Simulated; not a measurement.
This is a computed structure of Li, reached from a generated start. It is not the form stable at ambient conditions, which has space group No. 229.

The end point of a relaxation of Li. Computed with r2SCAN (plane waves to 500 eV, PAW, scalar-relativistic).

```cif
data_Li2
_chemical_formula_sum 'Li2'
_space_group_name_H-M_alt 'P 1'
_space_group_IT_number 1
_cell_length_a 3.09030
_cell_length_b 3.09030
_cell_length_c 5.07276
_cell_angle_alpha 90.000
_cell_angle_beta 90.000
_cell_angle_gamma 120.000
loop_
_space_group_symop_operation_xyz
  'x, y, z'
loop_
_atom_site_label
_atom_site_type_symbol
_atom_site_fract_x
_atom_site_fract_y
_atom_site_fract_z
_atom_site_occupancy
Li1 Li 0.66667 0.33333 0.75000 1
Li2 Li 0.33333 0.66667 0.25000 1
```

Question: Determine the symmetry and give the standard cell with its independent sites.

Answer: Space group P6₃/mmc (No. 194); a = 3.090 Å, b = 3.090 Å, c = 5.073 Å, α = 90.00°, β = 90.00°, γ = 120.00°

| atom | site | symmetry | x | y | z |
|---|---|---|---|---|---|
| Li | 2c | -6m2 | 0.3333 | 0.6667 | 0.2500 |

This is the hcp (Mg type).

Question: Give the shortest distances between elements (the closest pairs, up to four, under 3.6 Å).

Answer: Li–Li 3.09 Å.

| Quantity | Value |
|---|---|
| Volume per atom | 20.98 Å³ |
| Band gap | no gap (metallic) |
| Density of states at the Fermi level | about 0.57 states/eV/atom (0.05 eV Fermi–Dirac broadening, 17×17×9 k-mesh) |

No spin polarisation in the result.

The run could not lose the symmetry of its start.
